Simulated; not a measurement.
## LiSc: one input, then a changed one

The cell was built from the CsCl type and relaxed in the same program; it needn't be a known or the stable phase. The listed cell was then made from it by scaling, straining or moving an atom.

First run: DFT, PBE, PAW with the program's default frozen-core files, scalar-relativistic.

Command: `dft run input.yaml --threads 1 --pin off --max-ram 2048MiB --backend cpu --events-out ev --progress --plain --runs-dir out` The run took 18 s on 1 thread of AMD EPYC (Zen 3) (shared host), peak memory 0.41 GiB.

```yaml
crystal:
  lattice:
    - [3.4865174366, 0.0, 0.0]
    - [0.0, 3.4865174366, 0.0]
    - [0.0, 0.0, 3.4865174366]
  atoms:
    - { symbol: Li, position: [0.0344182991, 0.0, 0.0] }
    - { symbol: Sc, position: [0.5, 0.5, 0.5] }
kpoints:
  mp_grid: { grid: [11, 11, 11] }
scf:
  occupations: { method: fermi_dirac, width: 0.05 }
hamiltonian:
  xc: pbe
  pseudopotentials: { kind: paw }
output:
  forces: true
  stress: true
  eigenvalues: true
  efg: { contact_densities: true }
  write_density: true
  write_potential: true
  elf: true
  volumetric_format: npy
```

Result: converged; pressure 0.10 GPa; largest force 0.335 eV/Å; no gap on the k mesh; 6 SCF iterations.

The input is then changed:

```diff
@@ -23,3 +23,5 @@
   elf: true
   volumetric_format: npy
+basis:
+  ecutwfc: "14.7 Ry"
```

Q: What does the second run give?

A: It converged; energy at zero smearing +1292.6 meV/atom from the first run; pressure 0.60 GPa; largest force 0.383 eV/Å; no gap on the k mesh; 7 SCF iterations.

The results part of its log:

```
SCF 1 converged in 7 iterations: F = -2337.488074 eV  dr2 = 6.99e-9
  greatest PAW one-centre occupation: 1.050 electrons in one spin orbital (limit 2), on the Sc atom at site 1 (counted from 0), in its partial waves of l = 1
SCF converged after 7 iterations
Free energy (F): -2337.488074 eV
Harris-Foulkes:  -2337.488074 eV  (|F-HF|=2.98e-9)
Internal energy: -2337.468294 eV  (E = F + TS)
E sigma→0 (E₀):  -2337.478184 eV
Entropy (-TS):   -0.019780 eV (-9.890 meV/atom)
Fermi energy:    5.983014 eV
--- Per-component energies (eV) ---
  E_band       = -288.401614
  E_kinetic    = 284.690763
  E_local      = -1067.574301  (includes V_loc(G=0)·N_el)
  E_nonlocal   = 45.995809
  E_hartree    = 360.607259
  E_xc         = -114.830453
  E_vxc        = -142.656621  (∫ρ·V_xc dr)
  E_paw        = -975.710888  (= ΣΔE_a)
  E_vpaw       = -130.075565  (= ΣTr[D̂ρ^β])
  E_aug_tail   = 0.004783  (compensation charges beyond the density's cutoff)
  E_ewald      = -870.651266
  E_smearing   = -0.019780  (= −TS)
  E_closure    = 0.000000  (closes the sum)
  Σ components = -2337.488074   (vs F -2337.488074, Δ=0.00e0)
--- Forces (eV/Å), atoms counted from 1 ---
  atom   1  Li    -0.38274245     0.00000000     0.00000000
  atom   2  Sc     0.38275276    -0.00000000     0.00000000
  max |Σ_I F_I| component: 1.03e-5 eV/Å
--- Stress (GPa, compression-positive) ---
        0.394890      -0.000000       0.000000
        0.000000       0.706651       0.000000
        0.000000       0.000000       0.706651
  P = ⅓ Tr σ = 0.6027 GPa (6.027 kbar)
--- PAW observables at the nuclei: V_zz in 10²¹ V/m², potentials from the cell's mean, atoms counted from 1 ---
  atom   1  Li V_zz =    -0.002614   η = 0.0000   by run symmetry: allowed
            electrostatic potential = -166.382827 V   contact ρ = 94.974495 e/Å³
  atom   2  Sc V_zz =    +0.020947   η = 0.0000   by run symmetry: allowed
            electrostatic potential = -2360.464720 V   contact ρ = 48562.147440 e/Å³
--- Band table (eV; the first three rows and the last of 126) ---
  k-point 0: bands = ["-44.8731", "-39.5498", "-22.9412", "-22.9412", "-22.9386", "1.4312", "6.0842", "6.0884", "8.5378", "8.5378", "8.5394"]
  k-point 1: bands = ["-44.8722", "-39.5460", "-22.9352", "-22.9327", "-22.9245", "1.5333", "6.1021", "6.1207", "8.4226", "8.4262", "8.5512"]
  k-point 2: bands = ["-44.8712", "-39.5609", "-23.0374", "-22.9419", "-22.9403", "1.8136", "5.9732", "6.2186", "8.0791", "8.0881", "8.5503"]
  k-point 125: bands = ["-44.8524", "-39.5922", "-23.1337", "-23.1331", "-23.1295", "5.2298", "5.3023", "5.3055", "8.7920", "8.7930", "9.7839"]
```
